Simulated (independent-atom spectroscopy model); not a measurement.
# Angle-resolved photoemission from 0.86 nm B₄C on InP

Calculated: angle-resolved photoelectron peak ratio of a uniform film on a substrate, with effective attenuation lengths from TPP-2M inelastic mean free paths (nominal band gaps) corrected for elastic scattering by the single-scattering albedo, Dirac-Hartree-Slater cross sections, magic-angle geometry in the dipole approximation. Angles are from the surface normal. Film B₄C (2.31 g/cm³) on InP (4.81 g/cm³), photon energy 1486.7 eV, peaks B 1s (film) and In 3d5/2 (substrate).

Attenuation lengths: 2.95 nm for the film peak in the film, 2.46 nm for the substrate peak in the film and 1.98 nm in the substrate.

The ratio is R = R∞·[1 − exp(−d/(L_f cos θ))]/exp(−d/(L_s cos θ)), with L_f and L_s the first two lengths and R∞ = 0.2786 the ratio of the bulk signals, which holds the third.

```
emission angle (°)  film/substrate ratio
                 0                0.0998
                10                 0.102
                20                 0.108
                30                 0.119
                40                 0.139
                45                 0.154
                50                 0.175
                55                 0.204
```
